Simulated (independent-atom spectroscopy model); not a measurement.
Simulated: specular X-ray reflectivity by Parratt recursion with Névot-Croce roughness and Henke factors; no beam divergence or background; θ is the grazing angle of incidence, not 2θ. Photon energy 8047.8 eV (λ = 1.5406 Å).

Q: A film of ZrO₂ lies on Si (density 2.33 g/cm³, roughness 0.99 nm). What thickness, density and surface roughness give this curve?

(θ (°), log₁₀ R): (0.100, -0.01), (0.150, -0.02), (0.200, -0.03), (0.250, -0.07), (0.300, -0.17), (0.350, -0.42), (0.400, -1.03), (0.450, -2.12), (0.500, -1.92), (0.550, -1.78), (0.600, -1.95), (0.650, -2.37), (0.700, -3.03), (0.750, -3.15), (0.800, -2.89), (0.850, -2.86), (0.900, -3.04), (0.950, -3.42), (1.000, -3.91), (1.050, -3.99), (1.100, -3.81), (1.150, -3.78), (1.200, -3.93), (1.250, -4.23), (1.300, -4.62), (1.350, -4.78), (1.400, -4.69), (1.450, -4.67), (1.500, -4.79), (1.550, -5.02), (1.600, -5.32), (1.650, -5.53), (1.700, -5.56), (1.750, -5.57), (1.800, -5.66), (1.850, -5.85), (1.900, -6.09), (1.950, -6.31), (2.000, -6.42), (2.050, -6.48), (2.100, -6.57), (2.150, -6.73), (2.200, -6.94), (2.250, -7.15), (2.300, -7.30), (2.350, -7.42), (2.400, -7.53), (2.450, -7.68), (2.500, -7.87), (2.550, -8.07), (2.600, -8.24), (2.650, -8.39), (2.700, -8.54), (2.750, -8.70), (2.800, -8.88)

A: The curve was made with thickness 13.7 nm, density 5.55 g/cm³ and roughness 0.76 nm. In a fit the fringe spacing fixes the thickness, the fringe contrast, and the critical angle where the film's is the higher one, the density, and the decay at high angle the roughness. Three successive clear minima on this grid, from 0.75° to 1.35°, give λ/(2Δsin θ) ≈ 15 nm without a refraction correction.
